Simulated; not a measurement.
A run. Input:

Input:
```yaml
crystal:
  lattice:
    - [1.513505355, 0.8738227241, 4.7218210316]
    - [-1.513505355, 0.8738227241, 4.7218210316]
    - [0.0, -1.7476454483, 4.7218210316]
  atoms:
    - { symbol: Ti, position: [0.2462498679, 0.2462498679, 0.2462498679] }
    - { symbol: Ti, position: [0.7537501321, 0.7537501321, 0.7537501321] }
    - { symbol: C, position: [0.5, 0.5, 0.5] }
kpoints:
  mp_grid: { grid: [16, 16, 16] }
  band_path:
    path:
      - [[0.0, 0.0, 0.0], [0.5, 0.5, 0.5], [0.8105017324, 0.1894982676, 0.5]]  # Γ-T-H_2
      - [[0.5, -0.1894982676, 0.1894982676], [0.5, 0.0, 0.0], [0.0, 0.0, 0.0], [0.3447491338, -0.3447491338, 0.0]]  # H_0-L-Γ-S_0
      - [[0.6552508662, 0.0, 0.3447491338], [0.5, 0.0, 0.5], [0.0, 0.0, 0.0]]  # S_2-F-Γ
    npoints: 16
basis: { xc_grid: 2 }
hamiltonian:
  xc: lda
  pseudopotentials: { kind: paw }
scf:
  n_extra_bands: 8
  convergence: { dr2_threshold: 0.0000000001 }
  occupations: { method: gaussian, width: 0.05 }
checkpoint: { write: metal.run }
output:
  forces: true
  stress: true
  eigenvalues: true
  cutoff_correction: 700 eV
  dos:
    e_range: [-15.0, 12.0]
    de: 0.05
    nscf_kmesh: { grid: [24, 24, 24] }
    projected: { site_lists: { cell: [C, Ti] } }
```

Output (shortened):

```
basis.fft_grid_basis auto: the FFT boxes are laid along the combinations [[1, 0, -1], [0, 1, -1], [0, 0, 1]] of the cell's own vectors, 3.027, 3.027 and 5.035 …
Pseudopotential: Ti, paw, valence charge 12
Pseudopotential: C, paw, valence charge 4
Functional definition: SPW92
Crystal: 3 atoms, lattice volume = 37.469 Å³
Basis set: ecut = 420 eV, 717 PW (Γ), FFT grids on a1−a3, a2−a3, a3, exchange–correlation on 48×48×72 points (8 copies of the dense FFT grid, shifted against one another)
Bands: 22, of which v1, the nominal top of the filled ones, is band 14 counted from 1 (13 counted from 0)
Symmetry: 12 space group operations
Space group: R-3m (ITA 166), of the structure as read, at distance tolerance 3.3e-5 Å
k-points: 417 of 4096
SCF iter   1: F=—  HF=-5145.745126 eV  |F-HF|=—  |Δ(HF+E_count)|=         —  Δρ=9.14e-3  dr2=2.32e-2  ethr=1.77e-3  ⟨swp⟩=4.5  Hψ=34440  notcnv=0
preconditioner: auto → Kerker (q_TF=auto, 2.599 Å⁻¹)
SCF iter   2: F=—  HF=-5145.740214 eV  |F-HF|=—  |Δ(HF+E_count)|=   4.91e-3  Δρ=5.09e-3  dr2=9.67e-3  ethr=8.29e-5  ⟨swp⟩=2.0  Hψ=13942  notcnv=0  defer=490
SCF iter   3: F=—  HF=-5145.737858 eV  |F-HF|=—  |Δ(HF+E_count)|=   2.36e-3  Δρ=8.30e-4  dr2=4.87e-4  ethr=3.45e-5  ⟨swp⟩=2.1  Hψ=9699  notcnv=0  defer=490
SCF iter   4: F=—  HF=-5145.737732 eV  |F-HF|=—  |Δ(HF+E_count)|=   1.26e-4  Δρ=1.90e-4  dr2=3.01e-5  ethr=1.74e-6  ⟨swp⟩=2.0  Hψ=9741  notcnv=0  defer=490
SCF iter   5: F=—  HF=-5145.737725 eV  |F-HF|=—  |Δ(HF+E_count)|=   6.48e-6  Δρ=6.59e-5  dr2=2.22e-6  ethr=1.07e-7  ⟨swp⟩=2.0  Hψ=10300  notcnv=0  defer=490
SCF iter   6: F=—  HF=-5145.737724 eV  |F-HF|=—  |Δ(HF+E_count)|=   1.23e-6  Δρ=1.50e-5  dr2=7.30e-8  ethr=7.92e-9  ⟨swp⟩=2.0  Hψ=10254  notcnv=0  defer=490
SCF iter   7: F=—  HF=-5145.737724 eV  |F-HF|=—  |Δ(HF+E_count)|=   1.12e-8  Δρ=3.46e-6  dr2=3.99e-9  ethr=2.61e-10  ⟨swp⟩=2.9  Hψ=13364  notcnv=0  defer=490
SCF iter   8: F=—  HF=-5145.737724 eV  |F-HF|=—  |Δ(HF+E_count)|=  7.96e-10  Δρ=9.08e-7  dr2=2.69e-10  ethr=1.42e-11  ⟨swp⟩=3.0  Hψ=14295  notcnv=0  defer=490
SCF iter   9: F=-5145.737724 eV  HF=-5145.737724 eV  |F-HF|=1.18e-11  |Δ(HF+E_count)|=  7.91e-11  Δρ=1.86e-7  dr2=1.65e-11  ethr=1.00e-12  ⟨swp⟩=7.1  Hψ=30859  notcnv=0
SCF 1 converged in 9 iterations: F = -5145.737724 eV  dr2 = 1.65e-11
NSCF: frozen V_eff on 115 k-points
NSCF: frozen V_eff on 1313 k-points
SCF converged after 9 iterations
Free energy (F): -5145.737724 eV
Harris-Foulkes:  -5145.737724 eV  (|F-HF|=1.18e-11)
Internal energy: -5145.735546 eV  (E = F + TS)
E sigma→0 (E₀):  -5145.736635 eV
Entropy (-TS):   -0.002178 eV (-0.726 meV/atom)
Estimated correction to a cutoff of 700 eV: -0.006544 eV
Fermi energy:    13.831026 eV
--- Per-component energies (eV) ---
  E_band       = -271.846396
  E_kinetic    = 638.784710
  E_local      = -1703.991861  (includes V_loc(G=0)·N_el)
  E_nonlocal   = 49.207535
  E_hartree    = 699.944051
  E_xc         = -244.036777
  E_vxc        = -306.536155  (∫ρ·V_xc dr)
  E_paw        = -2088.649208  (= ΣΔE_a)
  E_vpaw       = -349.198828  (= ΣTr[D̂ρ^β])
  E_aug_tail   = 0.000199  (compensation charges beyond the density's cutoff)
  E_ewald      = -2497.708928
  E_core_change = 0.714733  (= ΣΔE_core)
  E_smearing   = -0.002178  (= −TS)
  E_closure    =  0.000000  (closes the sum)
  Σ components = -5145.737724   (vs F -5145.737724, Δ=0.00e0)
  [band-id]    e_kinetic+e_local+e_nonlocal+2·e_hartree+e_vxc+e_vpaw+e_augmentation_tail = -271.846299   (vs E_band -271.846396, Δ=9.64e-5)
--- Forces (eV/Å), atoms counted from 1 ---
  atom   1  Ti     0.00000000     0.00000000     0.00022191
  atom   2  Ti     0.00000000     0.00000000    -0.00022191
  atom   3  C      0.00000000     0.00000000     0.00000000
  max |Σ_I F_I| component: 9.25e-18 eV/Å
--- Stress (GPa, compression-positive) ---
        0.003757       0.000000       0.000000
        0.000000       0.003757       0.000000
        0.000000       0.000000       0.005562
  P = ⅓ Tr σ = 0.0044 GPa (0.044 kbar)
--- Band table (eV; the first three rows and the last of 417) ---
  k-point 0: bands = ["-42.1786", "-42.0479", "-19.1406", "-18.5213", "-18.5213", "-18.4498", "-18.4306", "-18.4306", "2.5275", "8.8381", "11.2106", "11.2106", "11.9714", "14.3208", "14.3208", "14.8562", "15.8893", "15.8893", "17.0256", "17.0256", "18.1048", "20.2885"]
  k-point 1: bands = ["-42.1752", "-42.0470", "-19.1322", "-18.5376", "-18.5249", "-18.4532", "-18.4471", "-18.4343", "2.5875", "8.9151", "10.9569", "11.2280", "12.1640", "14.2501", "14.3660", "14.8848", "15.7172", "15.8983", "17.0152", "17.0523", "18.1932", "20.2604"]
  k-point 2: bands = ["-42.1653", "-42.0444", "-19.1077", "-18.5833", "-18.5352", "-18.4941", "-18.4639", "-18.4450", "2.7579", "9.1360", "10.5269", "11.2722", "12.3963", "14.0484", "14.4971", "14.9707", "15.3330", "15.9444", "16.9809", "17.1431", "18.4018", "20.1823"]
  k-point 416: bands = ["-42.1388", "-42.0884", "-18.9114", "-18.6930", "-18.4899", "-18.4899", "-18.4625", "-18.4625", "2.8418", "8.0814", "11.3841", "11.3841", "13.0121", "13.9049", "14.7202", "14.7202", "15.7182", "15.7182", "15.9888", "15.9888", "18.5478", "20.7684"]
```

Cost: around 80 core-seconds (rough) on shared cores.

The first step of the workflow began from a Materials Project structure, measured or hypothetical; the Crystallography Open Database copy checked does not list it. Whether it is the stable phase at ambient conditions was not checked. Symmetry was held in the LDA relaxation; of distortions, only those at the zone centre were tested. The run is not spin-polarised.

Potentials: the later of the program's two PAW sets.

The program is a plane-wave DFT code.
